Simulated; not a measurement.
The relaxed structure here is a generated cell of BP: the first start was made by placing the elements on the sites of a structure type, and the end was not matched to a known phase here, so it may be hypothetical. Known forms of BP include space group No. 216.

The end point of a relaxation of BP. Space group P4₂/mnm (No. 136). Method: PBE (plane waves to 420 eV, PAW, scalar-relativistic).

```cif
data_B4P4
_chemical_formula_sum 'B4 P4'
_space_group_name_H-M_alt 'P42/mnm'
_space_group_IT_number 136
_space_group_name_Hall '-P 4n 2n'
_cell_length_a 4.26534
_cell_length_b 4.26534
_cell_length_c 5.21217
_cell_angle_alpha 90.000
_cell_angle_beta 90.000
_cell_angle_gamma 90.000
loop_
_atom_site_label
_atom_site_type_symbol
_atom_site_symmetry_multiplicity
_atom_site_Wyckoff_symbol
_atom_site_fract_x
_atom_site_fract_y
_atom_site_fract_z
_atom_site_occupancy
B1 B 4 g 0.35321 0.35321 0.50000 1
P1 P 4 d 0.00000 0.50000 0.25000 1
```

```yaml
volume_per_atom: 11.85 Å³
band_gap: zero (metallic)
Density of states at the Fermi level: about 0.30 states/eV/atom (0.05 eV Fermi–Dirac broadening, 11×11×9 k-mesh)
shortest_distances: B–B 1.77 Å; B–P 2.09 Å; P–P 2.61 Å
k-mesh: 11×11×9
```

Band energies at high-symmetry points (eV from the Fermi level; labels of this space group; no spin-orbit coupling), from −5 eV up to 3.7 eV:

| point | energies |
|---|---|
| Γ | -4.45 -4.45 -3.99 -3.97 -3.97 -2.08 0.45 0.45 1.32 1.51 1.51 |
| X | -3.21 -3.21 -2.52 -2.52 -1.83 -1.83 1.07 1.07 2.33 2.33 2.81 2.81 |
| M | -4.24 -4.24 -1.82 -1.82 2.49 2.49 2.52 2.52 2.93 2.93 |
| Z | -3.96 -3.96 -2.74 -2.74 -1.01 -1.01 -0.08 -0.08 2.04 2.04 3.09 3.09 |
| R | -4.87 -4.87 -3.37 -3.37 -2.16 -2.16 -0.06 -0.06 |
| A | -3.92 -3.92 -2.49 -2.49 -1.91 -1.91 -1.59 -1.59 1.71 1.71 1.94 1.94 |

No spin polarisation in the result.

The run could not lose the symmetry of its start, so the end can be a saddle point.

It was reached from a disturbed copy of a P4₂/mmc (No. 131) cell, against which it lies -0.22 eV/atom.
